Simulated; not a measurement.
# CaLa2Sb2, settings compared

Run with:

```bash
dft run input.yaml --threads 1 --pin off --max-ram 2560MiB --backend cpu --events-out ev --progress --plain --runs-dir out
```

input.yaml:

```yaml
crystal:
  lattice:
    - [4.92773524, 0.05790024, 0.02244593]
    - [-2.41372503, 4.26696255, 0.03933263]
    - [0.03651022, 0.09495583, 8.06288296]
  atoms:
    - { symbol: Ca, position: [0.028367, 0.049529, 0.994242] }
    - { symbol: La, position: [0.351395, 0.642115, 0.611378] }
    - { symbol: La, position: [0.698788, 0.30199, 0.377751] }
    - { symbol: Sb, position: [0.35124, 0.728999, 0.187949] }
    - { symbol: Sb, position: [0.664008, 0.300202, 0.73868] }
kpoints:
  mp_grid: { grid: [4, 4, 3], shift: [0.5, 0.0, 0.5] }
magnetization:
  spin_polarized: false
scf:
  occupations: { method: gaussian, width: 0.0871 }
hamiltonian:
  pseudopotentials: { kind: paw }
  xc: r2scan
basis:
  ecutwfc: 500
output:
  forces: true
  stress: true
  eigenvalues: true
  write_density: true
  write_potential: true
  elf: true
  volumetric_format: npy
```

Origin of the cell: a known structure type with other elements, at an estimated volume, so it need not be a known compound.

Output of this run (shortened):

```
Pseudopotentials: kind: paw
Pseudopotential: Ca, paw, valence charge 10, recommended cutoff 500 eV (meta_gga), Ca.paw
Pseudopotential: La, paw, valence charge 11, recommended cutoff 500 eV (meta_gga), La.paw
Pseudopotential: Sb, paw, valence charge 15, recommended cutoff 500 eV (meta_gga), Sb.paw
Functional definition: r2SCAN
  exchange = r2scan_x(k0 = k0, k1 = k1, a1 = a1)
  correlation = r2scan_c
Crystal: 5 atoms, lattice volume = 170.634 Å³
Basis set: ecut = 500 eV, 4319 PW (Γ), exchange–correlation on 144×144×240 points (64 copies of the dense FFT grid, shifted against one another)
Bands: 38, of which v1, the nominal top of the filled ones, is band 31 counted from 1 (30 counted from 0)
Symmetry: 1 space group operations
[… 11 lines left out …]
Initial density: superposition of atomic densities (neutral atoms: chi_scale 0, normalization atom), corrected by the library's trained network
Functional: x = r2scan, c = r2scan; τ floored in thin density (d = 2e-4 eV/Å³)
SCF iter   1: F=—  HF=-27352.965319 eV  Δρ=7.95e-3  dr2=1.96e-1  dr2_τ=1.86e-2
SCF iter   2: F=—  HF=-27353.140934 eV  Δρ=4.84e-3  dr2=9.50e-2  dr2_τ=9.36e-4  defer=45
SCF iter   3: F=—  HF=-27353.131187 eV  Δρ=1.23e-3  dr2=9.31e-3  dr2_τ=3.06e-4  defer=45
SCF iter   4: F=—  HF=-27353.131865 eV  Δρ=6.92e-4  dr2=3.35e-3  dr2_τ=3.26e-5  defer=45
SCF iter   5: F=—  HF=-27353.132064 eV  Δρ=3.81e-4  dr2=1.03e-3  dr2_τ=6.89e-6  defer=45
SCF iter   6: F=—  HF=-27353.132045 eV  Δρ=1.07e-4  dr2=8.93e-5  dr2_τ=7.75e-7  defer=45
SCF iter   7: F=—  HF=-27353.132101 eV  Δρ=4.18e-5  dr2=8.75e-6  dr2_τ=5.53e-8  defer=45
SCF iter   8: F=—  HF=-27353.132103 eV  Δρ=1.59e-5  dr2=1.42e-6  dr2_τ=8.71e-9  defer=45
SCF iter   9: F=—  HF=-27353.132103 eV  Δρ=5.10e-6  dr2=1.17e-7  dr2_τ=7.80e-10  defer=45
SCF iter  10: F=-27353.132103 eV  HF=-27353.132103 eV  Δρ=1.53e-6  dr2=1.07e-8  dr2_τ=2.39e-10
SCF 1 converged in 10 iterations: F = -27353.132103 eV  dr2 = 1.07e-8
SCF converged after 10 iterations
Free energy (F): -27353.132103 eV
Harris-Foulkes:  -27353.132103 eV  (|F-HF|=1.73e-9)
Internal energy: -27353.117393 eV  (E = F + TS)
E sigma→0 (E₀):  -27353.124748 eV
Entropy (-TS):   -0.014711 eV (-2.942 meV/atom)
Fermi energy:    9.744005 eV
--- Per-component energies (eV) ---
  E_band       = -634.163856
  E_kinetic    = 1084.052621
  E_local      = -5161.324594  (includes V_loc(G=0)·N_el)
  E_nonlocal   = 979.518634
  E_hartree    = 2176.023471
  E_xc         = -658.748276
  E_vxc        = -724.157354  (∫ρ·V_xc dr)
  E_paw        = -20946.162665  (= ΣΔE_a)
  E_vpaw       = -1206.276805  (= ΣTr[D̂ρ^β])
  E_aug_tail   = -0.000005  (compensation charges beyond the density's cutoff)
  E_vtau       = 41.976598  (kinetic-family band-sum trace: ∫τ·v_τ [+ j·A + Jᵃ·Aᵃ] dr)
  E_ewald      = -4827.405012
  E_core_change = 0.928433  (= ΣΔE_core)
  E_smearing   = -0.014711  (= −TS)
  Σ components = -27353.132103   (vs F -27353.132103, Δ=0.00e0)
--- Forces (eV/Å), atoms counted from 1 ---
  atom   1  Ca    -0.043205    -0.090127    -0.059306
  atom   2  La    -0.677096     0.064713     0.019488
  atom   3  La    -0.311309     1.353112    -2.518810
  atom   4  Sb     0.561665    -1.447214    -0.489997
  atom   5  Sb     0.469932     0.119527     3.048612
  max |Σ_I F_I| component: 1.27e-5 eV/Å
--- Stress (GPa, compression-positive) ---
        1.618744      -0.477189      -0.187391
       -0.477189       4.656246       0.931479
       -0.187391       0.931479       8.824091
  P = ⅓ Tr σ = 5.0330 GPa (50.330 kbar)
```

The same input was run again with these changes:

1. `scf.occupations.width` 0.0871 → 0.001; `scf.eigensolver.kind` default → davidson; `basis.precision` default → f64
2. `scf.mixing.algorithm` default → msr1; `scf.mixing.beta` default → 0.2; `scf.mixing.ndim` default → 16; `scf.occupations.method` gaussian → fermi_dirac; `scf.occupations.width` 0.0871 → 0.001; `scf.mixing.preconditioner` default → kerker
3. `scf.n_extra_bands` default → 4
4. `basis.ENCUT` default → 400; `scf.max_iter` default → 60

```csv
run,end,SCF iterations,P (GPa),max force component (eV/Å),gap on mesh (eV),moment (μB),ΔE(σ→0) (meV/atom)
base,converged,10,5.03,3.049,none,–,0
1,converged,9,5.03,3.051,none,–,0.32
2,converged,12,5.03,3.051,none,–,0.32
3,converged,10,5.03,3.049,none,–,0.00
4,input refused,0,–,–,–,–,–
```

Energies are compared only where functional, datasets, charge and starting cell are the same.

Caveats of the base run: no spin-orbit coupling, though heavy elements are present; the k mesh is coarse if the cell is a metal.

The base run took 48 s on 1 thread of Intel(R) Xeon(R) Platinum 8259CL CPU @ 2.50GHz (Skylake/Cascade Lake), with other jobs on the host, peak memory 0.8 GiB, from the program's own first density.
